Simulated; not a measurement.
InSb:
```xyz
2
Lattice="4.6221 0.0000 0.0000 -2.3110 4.0028 0.0000 0.0000 0.0000 28.0000" Properties=species:S:1:pos:R:3 pbc="T T F"
In     0.0000     2.6686    14.3586
Sb     2.3110     1.3343    13.6414
```
The layer is periodic in x and y and isolated along z.

Relaxed with r²SCAN+D4. Special points in fractions of this cell's reciprocal vectors: Γ (0.000, 0.000, 0.000); M (0.500, 0.000, 0.000); K (0.333, 0.333, 0.000).

Question: List the band energies nearest the valence-band maximum at these points for the unnamed program at the r²SCAN+D4 with spin–orbit coupling level (PAW).

Answer: In eV from the valence-band maximum; about four levels below and three above (degenerate sets whole), none deeper than 8.9 eV; … stands for higher levels left out; points with the same levels are listed once.

```
k                    below                above
-  -----------------------  -------------------
Γ    -0.49 -0.49 0.00 0.00  0.91 0.91 3.12 3.12
M  -1.52 -1.52 -0.69 -0.69  1.37 1.37 2.43 2.43
K  -2.85 -2.71 -0.28 -0.23          1.33 1.42 …
```

Space group P3m1 (buckled honeycomb). The layer was typed in or built on a layer type; whether it exists free-standing was not checked. The r²SCAN+D4 relaxation kept the symmetry of its start; whether a distortion lowers the energy is not shown.

Potentials: the later of the program's two PAW sets.
